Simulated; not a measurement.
MnNi:
```xyz
2
Lattice="2.9210 0.0000 0.0000 0.0000 2.9210 0.0000 0.0000 0.0000 2.9210" Properties=species:S:1:pos:R:3 pbc="T T T"
Mn     0.0000     0.0000     0.0000
Ni     1.4605     1.4605     1.4605
```
The run started spin-polarised and ended ferromagnetic.

Relaxed with r²SCAN. Special points in fractions of this cell's reciprocal vectors: Γ (0.000, 0.000, 0.000); X (0.000, 0.500, 0.000); M (0.500, 0.500, 0.000); R (0.500, 0.500, 0.500).

Problem. List the band energies nearest the Fermi level at these points for the unnamed program at the r²SCAN level (PAW).

Solution. In eV from the Fermi level; about four levels below and three above (degenerate sets whole), none deeper than 8.9 eV; … stands for higher levels left out; points with the same levels are listed once.

```tsv
k	below	above
Γ ↑	-2.52 -2.52 -1.39 -1.39 -1.39	8.38 8.38 8.38
X ↑	-2.61 -2.28 -1.88 -0.74	14.96 14.96 …
M ↑	-1.19 -1.19 -0.57 -0.57	5.20 5.60 …
R ↑	-2.77 -2.77 -1.83 -1.83	6.75 6.75 6.75
Γ ↓	-3.38 -3.38 -1.93 -1.93 -1.93	1.62 1.62 3.04 3.04 3.04
X ↓	-2.23 -2.23 -2.18 -1.67	0.27 0.41 1.40 1.40
M ↓	-2.69 -2.69 -0.61 -0.61 -0.24	0.33 1.71 2.79 2.79
R ↓	-1.59 -1.59 -1.59 -0.20 -0.20	3.65 3.65 …
```

Space group Pm-3m (CsCl type). The first step of the workflow began from a Materials Project structure, measured or hypothetical; the Crystallography Open Database files this formula in space group No. 221, but the cells were not matched. Whether it is the stable phase at ambient conditions was not checked. The cell was relaxed with r²SCAN under the symmetry of its start; its stability against distortions is not shown here. The final state is ferromagnetic, chosen from 5 collinear starts compared on coarse meshes (ties went to the first, and starts can fall back to one state), not a proven ground state. Other orbital occupations within this spin state were not tried. For itinerant 3d metals, meta-GGAs of the SCAN family and hybrids are commonly reported to give too large moments.

Potentials: the later of the program's two PAW sets.
